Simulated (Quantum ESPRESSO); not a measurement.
Field gradients of BaSrO₂ from PBE PAW (JTH datasets; density from pw.x of a modified build of Quantum ESPRESSO, gradients reconstructed from it by a script). The input of pw.x:

```
&CONTROL
  calculation = 'scf'
  prefix = 'x'
  pseudo_dir = './pseudo'
  outdir = './out'
  tprnfor = .true.
/
&SYSTEM
  ibrav = 0
  nat = 4
  ntyp = 3
  ecutwfc = 45
  ecutrho = 180
  occupations = 'fixed'
  nbnd = 20
/
&ELECTRONS
  conv_thr = 1e-11
/
ATOMIC_SPECIES
Ba 137.327 Ba.GGA_PBE-JTH.UPF
Sr 87.620 Sr.GGA_PBE-JTH.UPF
O 15.999 O.GGA_PBE-JTH.UPF
CELL_PARAMETERS angstrom
    3.822650700000     0.000000000000     0.000000000000
    0.000000000000     3.822650700000     0.000000000000
    0.000000000000     0.000000000000     5.482078000000
ATOMIC_POSITIONS crystal
Ba     0.500000000000     0.500000000000     0.500000000000
Sr     0.000000000000     0.000000000000     0.000000000000
O      0.500000000000     0.500000000000     0.000000000000
O      0.000000000000     0.000000000000     0.500000000000
K_POINTS automatic
6 6 4 0 0 0
```
The cell was made here from a computed Materials Project entry: strained by +1 % along the unique axis and by -0.5 % across it, atoms relaxed (PBE without dispersion, pw.x of Quantum ESPRESSO, symmetry kept). The parent is BaSrO2 in P4/mmm; whether this form has been observed was not checked. Stability against distortions was not tested.

Vzz is the sum of three terms, each taken along its main axis: the smooth valence density, the ions (nucleus and frozen core) with the augmentation charges of all other spheres, and the all-electron minus smooth density in the atom's own sphere. The split hangs on the datasets.  Cores are frozen. Against all-electron runs on small test molecules, this scheme's |Vzz| missed by −2 to +6 % on O. Ba, Sr had no test against all-electron runs. Spin–orbit coupling is left out, a limit on Ba.

| site | smooth valence density | ions and other spheres | own sphere | Vzz (a.u.) |
|---|---|---|---|---|
| Ba (atom 1) | 0.027 | -0.025 | (withheld) | (withheld) |
| Sr (atom 2) | -0.009 | 0.010 | (withheld) | (withheld) |
| O1 (atom 3) | -0.098 | 0.043 | (withheld) | (withheld) |
| O2 (atom 4) | 0.151 | -0.073 | (withheld) | (withheld) |

Problem. What belongs in the gaps?

Solution. 
- Ba (atom 1), own sphere: 0.265
- Ba (atom 1), Vzz (a.u.): 0.268
- Sr (atom 2), own sphere: 0.102
- Sr (atom 2), Vzz (a.u.): 0.103
- O1 (atom 3), own sphere: -0.198
- O1 (atom 3), Vzz (a.u.): -0.253
- O2 (atom 4), own sphere: 0.274
- O2 (atom 4), Vzz (a.u.): 0.351
